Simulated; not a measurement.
SnO:
```xyz
2
Lattice="3.0936 0.0000 0.0000 0.0000 3.0936 0.0000 0.0000 0.0000 3.0936" Properties=species:S:1:pos:R:3 pbc="T T T"
Sn     0.0000     0.0000     0.0000
O      1.5468     1.5468     1.5468
```

Relaxed with HSE06. Special points in fractions of this cell's reciprocal vectors: Γ (0.000, 0.000, 0.000); X (0.000, 0.500, 0.000); M (0.500, 0.500, 0.000); R (0.500, 0.500, 0.500).

### Question
List the band energies nearest the valence-band maximum at these points for HSE06 (plane waves, PAW).

### Answer
In eV from the valence-band maximum; up to four levels below and at most one above (degenerate sets whole), none deeper than 8.9 eV; … stands for higher levels left out; points with the same levels are listed once.

```tsv
k	below	above
Γ	-8.41 -3.44 -3.44 -3.44	…
X	-2.59 -2.59 -0.96	0.37 …
M	-6.65 -6.65 -5.27 -2.43	…
R	-4.34 -4.34 -4.34 -1.21	…
```

Space group Pm-3m (CsCl type). A made-up cell: these elements were put on the sites of a structure type; neither database checked (COD, Materials Project) lists it. It is not the phase usual at ambient conditions (space group No. 129). The HSE06 relaxation kept the symmetry of its start; whether a distortion lowers the energy is not shown. The hybrid was solved on a coarse mesh, the path and, where they were found, the r²SCAN edge points; its band edges are the extreme levels among these. Near X the filled and empty bands come within 0.2 eV of each other and may cross between the computed points, so the cell may be a semimetal; the zero is the highest filled level found, not a well-resolved band edge. Scalar-relativistic: spin–orbit coupling is off unless named, which matters more the heavier the elements.

Potentials: the later of the program's two PAW sets.
